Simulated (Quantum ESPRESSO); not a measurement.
```yaml
crystal:
  lattice:
    - [0.00000, 4.41370, 4.54745]
    - [4.41370, 0.00000, 4.54745]
    - [4.41370, 4.41370, 0.00000]
  atoms:
    - { symbol: K, position: [0.75000, 0.75000, 0.75000] }
    - { symbol: K, position: [0.25000, 0.25000, 0.25000] }
    - { symbol: Na, position: [0.50000, 0.50000, 0.50000] }
    - { symbol: Y, position: [0.00000, 0.00000, 0.00000] }
    - { symbol: F, position: [0.75523, 0.24477, 0.24477] }
    - { symbol: F, position: [0.24477, 0.75523, 0.75523] }
    - { symbol: F, position: [0.24477, 0.75523, 0.24477] }
    - { symbol: F, position: [0.75523, 0.24477, 0.75523] }
    - { symbol: F, position: [0.24001, 0.24001, 0.75999] }
    - { symbol: F, position: [0.75999, 0.75999, 0.24001] }
```
The cell was made here from a computed Materials Project entry: strained by +2 % along the cube axis and by -1 % across it, atoms relaxed (PBE without dispersion, pw.x of a modified build of Quantum ESPRESSO, symmetry kept). The parent is K2NaYF6 in Fm-3m; whether this form has been observed was not checked. Stability against distortions was not tested. The run has no spin polarisation.

A lattice sum over point charges, one formal value an element (K +1, Na +1, Y +3, F -1), with no Sternheimer factor, costs far less than a self-consistent run. Taken along the main axis of each site's self-consistent tensor, it gives:

```
site                   V along that axis, point charges (a.u.)
---------------------  ---------------------------------------
Na (atom 3)                                              0.007
Y (atom 4)                                               0.002
F1 (atoms 5, 6, 7, 8)                                   -0.041
F2 (atoms 9, 10)                                         0.072
```

Question: How do the values of a PBE PAW density (pw.x of Quantum ESPRESSO, JTH datasets) with the all-electron reconstruction of Petrilli and co-workers compare?

Answer: 
```tsv
site	Vzz, PAW (a.u.)	PAW over point charges
Na	0.068	10
Y	0.161	–
F1	-0.028	0.7
F2	0.047	0.7
```
  Cores are frozen. Against all-electron runs on small test molecules, this scheme's |Vzz| missed by −6 to +4 % (−29 % in KF) on F. Na, Y had no test against all-electron runs.
